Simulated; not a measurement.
GaN (zinc blende), relaxed and computed with several functionals (plane waves, PAW). A larger volume often goes with a softer crystal; here one can test how far volume alone accounts for the spread between functionals.

| functional | V (Å³/atom) | B₀ by P(V) fit (GPa) |
|---|---|---|
| HSE06 | 11.38 | 198 |
| LDA | 11.06 | 202 |
| r²SCAN | 11.37 | 196 |
| PBE | 11.76 | ? |

Fit a straight line to ln B₀ against ln V and predict the withheld value.

Least squares on the 3 shown rows: ln B₀ = -0.88 × ln V + (7.423), with a scatter under 1 %, which means little for two parameters on three points. For PBE this gives 191. The run itself gave 172. HSE06 and r²SCAN have nearly the same volume, so the slope rests on LDA against these two, and PBE lies outside the fitted range of volumes. The functionals also differ in more than volume, so such a line is a poor guide here.

All cells were relaxed under the symmetry of their starts (and spin orders); stability against distortions was not tested throughout. Scalar-relativistic: spin–orbit coupling is off unless named, which matters more the heavier the elements.

Potentials: the later of the program's two PAW sets.

The program is a plane-wave DFT code.
